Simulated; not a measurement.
AlFe (CsCl type, Pm-3m) at seven volumes, DFT-PBEsol with PAW potentials, scaled uniformly. One row is withheld.

| V (Å³/atom) | P (GPa) |
|---|---|
| 10.478 | ? |
| 10.823 | 13.41 |
| 11.168 | 6.18 |
| 11.514 | 0.00 |
| 11.859 | -5.28 |
| 12.205 | -9.77 |
| 12.550 | -13.57 |

Q: Fit the shown pressures and predict the withheld one.

A: P = (3/2)B₀(x^(7/2) − x^(5/2))[1 + (3/4)(B′ − 4)(x − 1)] with x = (V₀/V)^(2/3). Least squares on the six rows gives V₀ = 11.513 Å³/atom, B₀ = 190 GPa, B′ = 4.33. At V = 10.478, x = 1.0648 and P = 21.96 GPa. The run itself gave 21.87 GPa.

The PBEsol relaxation kept the symmetry of its start. Spin order of the final state: ferromagnetic, chosen from 4 collinear starts compared on coarse meshes (ties went to the first, and starts can fall back to one state), not a proven ground state.

Potentials: the later of the program's two PAW sets.
